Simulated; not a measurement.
A geometry of GaCo away from equilibrium: step 8 of the relaxation of a generated trial cell of GaCo in the AFLOW prototype AB_tP4_131_c_e (B17, as in PtS). Calculation: PBEsol (plane waves to 420 eV, PAW, scalar-relativistic). Γ-centred k-mesh 10×10×8 on the run's cell (coarser than for final values), Fermi–Dirac smearing 0.05 eV.

```xyz
4
Lattice="3.8868 0.0000 0.0000 0.0000 3.8868 0.0000 0.0000 0.0000 4.6129" Properties=species:S:1:pos:R:3:forces:R:3 pbc="T T T" free_energy=-17670.315 pressure_GPa=6.8
Ga     0.0000     1.9434     0.0000    0.0000    0.0000    0.0000
Ga     1.9434     0.0000     2.3065    0.0000    0.0000    0.0000
Co     0.0000     0.0000     1.1532    0.0000    0.0000    0.0000
Co     0.0000     0.0000     3.4597    0.0000    0.0000    0.0000
```

Positions in Å, forces in eV/Å, free energy of the cell in eV (comparable only within this code, potentials and settings). Largest force: all forces are below 0.005 eV/Å; the geometry lies 0.04 eV/atom above the end of its relaxation.

Spin-polarised start, with parallel moments on Co.

Spin state reached: ferromagnetic (net 0.42 μB/atom), from parallel starting moments; other spin orders were not run from this start.

The run could not lose the symmetry of its start: the end is stationary, and may be a saddle point rather than a minimum.

All atoms sit on sites fixed by symmetry, so only the cell could relax.

The end of the path is a generated cell of GaCo: the first start was made by placing the elements on the sites of a structure type, and the end was not matched to a known phase here, so it may be hypothetical.
